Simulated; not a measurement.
SrWO$_{4}$:
```
CELL_PARAMETERS angstrom
     -2.66938     2.66938     5.78716
      2.66938    -2.66938     5.78716
      2.66938     2.66938    -5.78716
ATOMIC_POSITIONS crystal
  Sr 0.75000 0.25000 0.50000
  Sr 0.00000 0.00000 0.00000
  W  0.25000 0.75000 0.50000
  W  0.50000 0.50000 0.00000
  O  0.43527 0.81931 0.08428
  O  0.56931 0.98503 0.88404
  O  0.73503 0.35099 0.91572
  O  0.10099 0.68527 0.11596
  O  0.31473 0.43069 0.41572
  O  0.18069 0.26497 0.61596
  O  0.01497 0.89901 0.58428
  O  0.64901 0.56473 0.38404
```

Tensor components refer to the Cartesian frame of this cell.

Q: Give the high-frequency dielectric tensor and the Born effective charge tensors of the independent atoms from DFPT, LDA (plane waves, PAW).

A: 
ε∞:
```
3.73  0.00  0.00
0.00  3.73  0.00
0.00  0.00  3.81
```
Z* of atom 1 (Sr), rows: field, columns: displacement, in e:
```
 2.94   0.17   0.00
-0.17   2.94   0.00
 0.00   0.00   2.71
```
Z* of atom 3 (W), rows: field, columns: displacement, in e:
```
 4.26  -0.25   0.00
 0.25   4.26   0.00
 0.00   0.00   4.73
```
Z* of atom 5 (O), rows: field, columns: displacement, in e:
```
-2.03   0.71  -0.72
 0.67  -1.57   0.60
-0.82   0.48  -1.86
```

Space group I4_1/a. The first step of the workflow began from a Materials Project structure, measured or hypothetical; the Crystallography Open Database copy checked does not list it. Its standing as an ambient phase is unchecked. The cell was relaxed with LDA under the symmetry of its start; of distortions, only those at the zone centre were tested. The run is not spin-polarised. No Hubbard U is applied. Scalar-relativistic: spin–orbit coupling is off unless named, which matters more the heavier the elements.

Potentials: the later of the program's two PAW sets.
